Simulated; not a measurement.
SnCl₂:
```
SnCl2
1.0
    7.47629     0.00000     0.00000
    0.00000     4.28566     0.00000
    0.00000     0.00000     8.93643
Sn Cl
4 8
Direct
  0.76591   0.75000   0.58477
  0.23409   0.25000   0.41523
  0.73409   0.25000   0.08477
  0.26591   0.75000   0.91523
  0.52090   0.25000   0.84295
  0.47910   0.75000   0.15705
  0.97910   0.75000   0.34295
  0.02090   0.25000   0.65705
  0.14164   0.25000   0.07802
  0.85836   0.75000   0.92198
  0.35836   0.75000   0.57802
  0.64164   0.25000   0.42198
```

x, y and z are the axes in which the lattice vectors are written.

Problem. Give the high-frequency dielectric tensor and the Born effective charge tensors of the independent atoms from DFPT, DFT-LDA with PAW potentials.

Solution. 
ε∞:
```
5.90  0.00  0.00
0.00  6.16  0.00
0.00  0.00  5.53
```
Z* of atom 1 (Sn), rows: field, columns: displacement, in e:
```
 3.82   0.00  -0.06
 0.00   4.15   0.00
 0.07   0.00   3.31
```
Z* of atom 5 (Cl), rows: field, columns: displacement, in e:
```
-2.08   0.00  -0.41
 0.00  -1.86   0.00
-0.16   0.00  -1.54
```
Z* of atom 9 (Cl), rows: field, columns: displacement, in e:
```
-1.75   0.00   0.49
 0.00  -2.30   0.00
 0.21   0.00  -1.77
```

Born charges measure polarisation by displacement and can exceed static charges by far.

Space group Pnma. The first step of the workflow began from a Materials Project structure, measured or hypothetical; the Crystallography Open Database files this formula in space group No. 62, but the cells were not matched. Whether it is the stable phase at ambient conditions was not checked. Symmetry was held in the LDA relaxation; phonons on a q-mesh show no instability. A crystal of weakly bound chains computed without a dispersion correction: the cell and the soft elastic constants depend strongly on that. Spin–orbit coupling is left out wherever it is not named.

Potentials: the later of the program's two PAW sets.
